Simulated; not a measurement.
NdH3: competing structures

All numbers below come from DFT PBE, scalar-relativistic, plane waves, PAW, and for the lanthanide a 4f-in-core norm-conserving potential. All cells share a 660 eV cutoff and Γ-centred k meshes spaced at most about 0.3 Å⁻¹ (about 0.25 or finer for metals, 2π included). No spin polarisation.

Energies over the elements count from the elements' standard structures at the same level (H₂ as a molecule), with no fitted energy shifts.

Temperature and zero-point effects are left out. The comparison covers the computed candidates alone. Kohn–Sham gaps at this level usually fall short of measured ones. The zero gap of Fm-3m may come from the functional, which often closes small gaps. With hydrogen, zero-point motion can shift formation energies by some tens of meV/atom.

Invented guesses were relaxed alike, and ends that match in structure were merged. ΔE counts from the first row. Coordination counts H atoms around Nd (those within 1.25 times the shortest such distance or 1.15 times the sum of covalent radii, 1.27 where that leaves under three; a plus sign parts nearer from farther groups). The ends were matched against large subsets of the Crystallography Open Database and the Materials Project, so a missing match doesn't prove that a structure is unreported.

| # | reached from | type and space group | atoms | Å³/atom | coordination | ΔE (meV/atom) | gap on mesh (eV) | in databases |
| --- | --- | --- | --- | --- | --- | --- | --- | --- |
| 1 | a relaxed cell, shaken at random and relaxed again | A15, Pm-3n (No. 223) | 8 | 10.1 | Nd 12 | 0 | 0.15 | no match |
| 2 | YSn3 type (I4/mmm), changed on relaxing | BiF3 (D0_3), Fm-3m (No. 225) | 4 | 10.0 | Nd 8+6 | 11 | 0.00 | no match |
| 3 | a relaxed cell, shaken at random and relaxed again | P6_3/m (No. 176) | 8 | 14.3 | Nd 9 | 37 | 2.93 | no match |
| 4 | YI3 type (R-3), changed on relaxing | R-3c (No. 167) | 8 | 11.0 | Nd 9 | 97 | 0.67 | no match |
| 5 | Zn3Au type (P6_3/mmc) | Ni3Sn (D0_19), P6_3/mmc (No. 194) | 8 | 11.0 | Nd 12 | 105 | 0.68 | no match |

The lowest: Space group Pm-3n (No. 223), cubic, a = 4.325 Å. Around Nd lie 12 H at 2.42 Å; H is surrounded by 2 H at 2.16 Å, 4 Nd at 2.42 Å and 8 H at 2.65 Å. Its energy over the elements is −0.512 eV/atom. Whether it is stable depends on the other phases of the system, which aren't compared here. An observed structure of this formula, if there is one, may be missing.

```
Nd H
1.0
     4.32512    0.00000    0.00000
     0.00000    4.32512    0.00000
     0.00000    0.00000    4.32512
Nd H
2 6
Direct
  0.50000 0.50000 0.50000
  0.00000 0.00000 0.00000
  0.00000 0.25000 0.50000
  0.50000 0.00000 0.75000
  0.25000 0.50000 0.00000
  0.50000 0.00000 0.25000
  0.75000 0.50000 0.00000
  0.00000 0.75000 0.50000
```

The second: Space group Fm-3m (No. 225), cubic, a = 5.421 Å. Nd has 8 H at 2.35 Å and 6 H at 2.71 Å; H on a site of symmetry -43m is surrounded by 4 H at 2.35 Å, 4 Nd at 2.35 Å and 6 H at 2.71 Å; around H on a site of symmetry m-3m lie 8 H at 2.35 Å and 6 Nd at 2.71 Å. Counting H atoms around Nd, the first has Nd 12 and the second has Nd 8+6. Cells relaxed within their symmetry can be saddle points. Some candidate types were left out of the draw beforehand, so a known form may be missing.

The lanthanide is trivalent by construction, without f bands, f moments or other valences. The reference runs of the other elements, and any phases without the lanthanide, used 420 eV, which shifts energies against them by under 10 meV/atom. The lanthanide's reference is the lowest of its hcp, dhcp and fcc cells.
